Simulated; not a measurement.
Data:

CoGe2:
```
CoGe2
1.0
    4.47201     0.00000     0.00000
   -2.23600     3.87287     0.00000
    0.00000     0.00000     2.56678
Co Ge
1 2
Direct
  0.00000   0.00000   0.00000
  0.33333   0.66667   0.50000
  0.66667   0.33333   0.50000
```
The run is spin-polarised; directions of the spins, atom by atom: ↑ 0 0.

This is the PBEsol-relaxed structure.

Task: All from the unnamed program at the PBEsol level (PAW), unless another level is named. Give the electronic character.

Result: metallic (no gap).

Task: And the density of states at the Fermi level?

Result: 0.89 states/eV per atom (mean over ±0.08 eV).

Task: What about the formation energy from the elements (no fitted shifts)?

Result: 44 kJ/mol-atom.

Space group P6/mmm. A made-up cell: these elements were put on the sites of a structure type; neither database checked (COD, Materials Project) lists it. Its standing as an ambient phase is unchecked. The cell was relaxed with PBEsol under the symmetry of its start; whether a distortion lowers the energy is not shown. Magnetic state: ferromagnetic, chosen from 5 collinear starts compared on coarse meshes (ties went to the first, and starts can fall back to one state), not a proven ground state. The references are the lowest solids computed at this level, not always the standard phases. Scalar-relativistic: spin–orbit coupling is off unless named, which matters more the heavier the elements.

Potentials: the earlier of the program's two PAW sets. The files were generated under PBE; for other functionals the program regenerates the frozen cores, and for LDA and PBEsol the local potential too.
